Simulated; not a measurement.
Ta2F2N:
```xyz
5
Lattice="2.9557 0.0000 0.0000 -1.4778 2.5597 0.0000 0.0000 0.0000 38.0000" Properties=species:S:1:pos:R:3 pbc="T T F"
F      0.0000     0.0000    16.1440
Ta     1.4778     0.8532    17.6403
N      0.0000     0.0000    19.0000
Ta     0.0000     1.7065    20.3597
F      0.0000     0.0000    21.8560
```
The layer is periodic in x and y and isolated along z.

In-plane strain on the PBE-relaxed layer, atoms relaxed; PBE in a plane-wave PAW code. Strained cells keep their symmetry and size, so buckling under compression is not allowed; words on stability below refer to the unstrained layer.

| strain x / y (%) | ΔE (meV/atom) | tension xx (N/m) | tension yy (N/m) | thickness (Å) | work function (eV) |
|---|---|---|---|---|---|
| -4 / -4 | 52.4 | -15.11 | -15.11 | 5.92 | 3.96 |
| -2 / -2 | 12.5 | -6.80 | -6.80 | 5.82 | 3.91 |
| -1 / 0 | 1.3 | -2.68 | -0.65 | 5.74 | 3.92 |
| 0 / 0 | 0.0 | 0.00 | 0.00 | 5.71 | 3.93 |
| 1 / 0 | 1.2 | 2.53 | 0.58 | 5.69 | 3.95 |
| 2 / 2 | 10.8 | 5.49 | 5.49 | 5.61 | 4.03 |
| 4 / 4 | 41.5 | 10.14 | 10.14 | 5.52 | 4.19 |

Space group P-3m1 (M2XT2 MXene (hcp sites)-type). The layer was typed in or built on a layer type; whether it exists free-standing was not checked. The cell was relaxed with PBE under the symmetry of its start; whether a distortion lowers the energy is not shown. The workflow began spin-polarised and lost its moments. Scalar-relativistic: spin–orbit coupling is off unless named, which matters more the heavier the elements.

Potentials: the later of the program's two PAW sets.
